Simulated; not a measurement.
PbS:
```yaml
crystal:
  lattice:
    - [2.11221, 1.21949, 3.44954]
    - [-2.11221, 1.21949, 3.44954]
    - [0.00000, -2.43898, 3.44954]
  atoms:
    - { symbol: Pb, position: [0.24966, 0.24966, 0.24966] }
    - { symbol: S, position: [0.75034, 0.75034, 0.75034] }
```

Relaxed with r²SCAN. Independent-particle spectrum: no excitons, no local fields, no scissors shift; 0.1 eV broadening; ε₁ of the summed bands alone.

Q: Tabulate the dielectric function from the unnamed program at the r²SCAN level (PAW).

A: 

```csv
E (eV),ε₁ xx,ε₂ xx,ε₁ zz,ε₂ zz
0.0,13.83,0.00,13.83,0.00
0.5,14.34,0.00,14.34,0.00
1.0,15.62,0.99,15.62,0.99
1.5,17.41,2.41,17.41,2.41
2.0,20.20,5.54,20.21,5.54
2.5,22.21,11.79,22.21,11.80
3.0,19.64,24.61,19.63,24.62
3.5,-3.31,31.13,-3.33,31.13
4.0,-7.05,14.10,-7.05,14.10
4.5,-6.34,10.86,-6.34,10.86
5.0,-5.67,6.75,-5.66,6.76
5.5,-4.17,4.54,-4.17,4.54
6.0,-2.97,3.61,-2.97,3.61
6.5,-1.95,2.69,-1.95,2.69
7.0,-0.89,2.46,-0.88,2.45
7.5,-0.32,3.13,-0.32,3.13
8.0,-1.13,1.90,-1.13,1.90
8.5,0.30,2.45,0.30,2.45
9.0,-0.79,4.06,-0.79,4.06
9.5,-0.56,2.51,-0.57,2.50
10.0,-1.09,2.56,-1.10,2.55
10.5,-0.81,2.44,-0.81,2.44
11.0,-0.84,2.06,-0.84,2.06
11.5,-0.89,1.85,-0.89,1.85
12.0,-0.94,1.66,-0.93,1.66
```

Q: From ε at 2.1 eV (xx: 20.69 + 6.82i), find n, k, the normal reflectivity and the absorption coefficient.

A: n = 4.61, k = 0.740, R = 42 %, α = 2kE/ħc = 160000 cm⁻¹.

With all bands, ε∞ without local fields is 14.0 (xx = yy), 14.0 (zz).

Space group R3m (nearly rock salt). The cell lies within 0.08 Å of space group Fm-3m (rock salt), so the lower symmetry may be a remainder of the relaxation. The cell was relaxed with r²SCAN under the symmetry of its start. Scalar-relativistic: spin–orbit coupling is off unless named, which matters more the heavier the elements.

Potentials: the later of the program's two PAW sets.
